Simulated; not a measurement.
# Work and stress of cleavage in ScPt

Method: DFT PBE, scalar-relativistic, plane waves, PAW. Cutoff 420 eV, Γ-centred 18×18×6 k-points, Gaussian smearing of 0.15 eV. Spin–orbit coupling is left out, which can shift energies with elements as heavy as these. No spin polarisation. Energies are free energies at this smearing, counted from the undisturbed cell; pressure is positive in compression.

The starting cell (relaxed at this level; it needn't be the usual structure):

```xyz
6
Lattice="0.0000 -3.3034 0.0000 0.0000 0.0000 -3.3034 9.9102 0.0000 0.0000" Properties=species:S:1:pos:R:3 pbc="T T T"
Sc    9.0844   -1.6517   -1.6517
Sc    2.4776   -1.6517   -1.6517
Sc    5.7810   -1.6517   -1.6517
Pt    7.4327    0.0000    0.0000
Pt    0.8259    0.0000    0.0000
Pt    4.1293    0.0000    0.0000
```

The cut lies on the cell's a–b face, a (1 0 0) plane (indices in the standard cell, whose axes needn't be the Cartesian ones shown) of area 10.91 Å², between layers 1.65 Å apart. Vector c is lengthened by d along the normal with the atoms' Cartesian places fixed: one unrelaxed cut a cell. The traction is positive where the two halves pull on each other.

| d (Å) | energy (J/m²) | traction (GPa) |
| --- | --- | --- |
| -0.30 | 0.38 | -28.7 |
| -0.15 | 0.09 | -12.1 |
| 0.00 | 0.00 | 0.0 |
| 0.25 | 0.17 | 12.4 |
| 0.50 | 0.56 | 17.4 |
| 0.75 | 1.03 | 19.9 |
| 1.00 | 1.53 | 19.8 |
| 1.50 | 2.43 | 16.0 |
| 2.00 | 3.11 | 11.2 |
| 3.00 | 3.82 | 3.8 |
| 4.50 | 4.06 | 0.5 |
| 6.00 | 4.09 | 0.1 |

Problem. What are the work of separation and the cleavage stress, and do they fit the universal binding curve?

Solution. The energy levels off near W ≈ 4.09 J/m² (the traction is down to 0.1 GPa), the energy of the two unrelaxed faces, 2.05 J/m² each on average. The largest sampled traction is 19.9 GPa at d = 0.75 Å, and a parabola through it and its two neighbours peaks at σ_max ≈ 20.2 GPa, d ≈ 0.87 Å. The curve E = W[1 − (1 + d/ℓ)exp(−d/ℓ)] peaks in traction at d = ℓ with σ_max = W/(eℓ); with 1 J/m² per Å = 10 GPa this W and σ_max give ℓ = 0.74 Å. A parabola through that curve at the same three d peaks at 0.77 Å, against 0.87 Å here, a fair fit. Real crystals break at far lower stress, because cracks concentrate it, and on the plane of lowest W, which needn't be this one.

The cut is rigid; relaxing the faces lowers these energies and usually the stresses.

In a metal these slopes depend on the k mesh and the smearing.

Cost: 12 runs of about 18 core-minutes in all, on AMD EPYC 7B13 (Zen 3) (shared hosts).